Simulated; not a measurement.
TaC (rock salt, Fm-3m), a = 4.462 Å, b = 4.462 Å, c = 4.462 Å, α = 90.00°, β = 90.00°, γ = 90.00°; the cell used has 2 atoms.

Relaxed with r²SCAN.

### Question
Tabulate the valence density and the electron localisation function along the shortest Ta–Ta contact (3.15 Å), r²SCAN (plane waves, PAW).

### Answer


```csv
distance from Ta (Å),density (e/Å³),ELF
0.32,4.43,0.39
0.47,4.35,0.68
0.63,3.17,0.74
0.79,1.73,0.60
0.95,0.76,0.30
1.10,0.38,0.14
1.26,0.28,0.16
1.42,0.25,0.24
1.58,0.24,0.28
1.74,0.25,0.24
1.89,0.28,0.16
2.05,0.38,0.14
2.21,0.76,0.30
2.37,1.73,0.60
2.52,3.17,0.74
2.68,4.35,0.68
2.84,4.43,0.39
```

The density is the valence pseudo-density with augmentation charge, so density and ELF within about 1 Å of a nucleus are not all-electron values.

The r²SCAN relaxation kept the symmetry of its start; of distortions, only those at the zone centre were tested. The run is not spin-polarised. Spin–orbit coupling is left out wherever it is not named.

Potentials: the later of the program's two PAW sets.
